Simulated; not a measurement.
**Property card for two-dimensional W2NS2**

W2NS2:
```
CELL_PARAMETERS angstrom
      3.01732     0.00000     0.00000
     -1.50866     2.61308     0.00000
      0.00000     0.00000    38.00000
ATOMIC_POSITIONS crystal
  S  0.33333 0.66667 0.42050
  W  0.66667 0.33333 0.46331
  N  0.00000 0.00000 0.50000
  W  0.33333 0.66667 0.53669
  S  0.66667 0.33333 0.57950
```
The layer is periodic in x and y and isolated along z.

Method: the unnamed program at the r²SCAN+D4 level (PAW). Lattice and atoms are relaxed at this level; other levels are named.

Structure:

```
Item                                        Result
-------------------------------------  -----------
In-plane lattice                       a = 3.017 Å
Distance between the outermost nuclei       6.04 Å
```

Electronic structure:

```
Property                         Value
----------------------------  --------
Electronic character          metallic
Work function                  5.19 eV
Gap with spin–orbit coupling      none
```

Charges:

```
Quantity                             Value
-------------  ---------------------------
Bader charges  S -0.73, W +1.56, N -1.67 e
```

Space group P-3m1 (M2XT2 MXene (fcc sites)-type). The layer was typed in or built on a layer type; whether it exists free-standing was not checked. Symmetry was held in the r²SCAN+D4 relaxation; whether a distortion lowers the energy is not shown. The workflow began spin-polarised and lost its moments. Scalar-relativistic: spin–orbit coupling is off unless named, which matters more the heavier the elements.

Potentials: the later of the program's two PAW sets.
